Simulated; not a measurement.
A starting guess for Ba:

```
CELL_PARAMETERS angstrom
     -2.51000     2.51000     2.51000
      2.51000    -2.51000     2.51000
      2.51000     2.51000    -2.51000
ATOMIC_POSITIONS crystal
  Ba 0.00000 0.00000 0.00000
```

### Question
What pressure does DFT-LDA with PAW potentials find here?

### Answer
-1.3 GPa.

### Question
Cell and atoms are relaxed under the start's symmetry. What changes?

### Answer
The volume shrinks by 15.2 % and the energy changes by -43 meV/atom; space group Im-3m. Structure at the end of this first relaxation, on a coarse k-mesh:
```
CELL_PARAMETERS angstrom
     -2.37562     2.37562     2.37562
      2.37562    -2.37562     2.37562
      2.37562     2.37562    -2.37562
ATOMIC_POSITIONS crystal
  Ba 0.00000 0.00000 0.00000
```

Symmetry was held in the LDA relaxation. Scalar-relativistic: spin–orbit coupling is off unless named, which matters more the heavier the elements.

Potentials: the later of the program's two PAW sets.
